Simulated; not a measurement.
The relaxed structure here is a generated cell of Ag: the first start was made by placing the elements on the sites of a structure type, and the end was not matched to a known phase here, so it may be hypothetical. Known forms of Ag include space group No. 225.

A relaxed structure of Ag. Computed with r2SCAN (plane waves to 500 eV, PAW, scalar-relativistic).

```
CELL_PARAMETERS angstrom
      5.22682     0.00000     0.00000
      0.00000     5.22682     0.00000
      0.00000     0.00000     5.22682
ATOMIC_POSITIONS crystal
  Ag 0.25000 0.00000 0.50000
  Ag 0.75000 0.00000 0.50000
  Ag 0.00000 0.50000 0.25000
  Ag 0.00000 0.50000 0.75000
  Ag 0.50000 0.25000 0.00000
  Ag 0.50000 0.75000 0.00000
  Ag 0.00000 0.00000 0.00000
  Ag 0.50000 0.50000 0.50000
```

Problem. Determine the symmetry and give the standard cell with its independent sites.

Solution. Space group Pm-3n (No. 223); a = b = c = 5.2268 Å, α = β = γ = 90.00°

| atom | site | symmetry | x | y | z |
|---|---|---|---|---|---|
| Ag | 6c | -4m.2 | 0.0000 | 0.5000 | 0.2500 |
| Ag | 2a | m-3. | 0.0000 | 0.0000 | 0.0000 |

Problem. Give the shortest distances between elements (the closest pairs, up to four, under 3.6 Å).

Solution. Ag–Ag 2.61 Å.

- Volume per atom = 17.85 Å³
- Band gap = zero (metallic)
- Density of states at the Fermi level = about 0.26 states/eV/atom (0.05 eV Fermi–Dirac broadening, 9×9×9 k-mesh)

No spin polarisation in the result.

The run could not lower the symmetry of its start; a shaken copy of this end point relaxes with r2SCAN to R-3c (No. 167), 0.02 eV/atom lower.
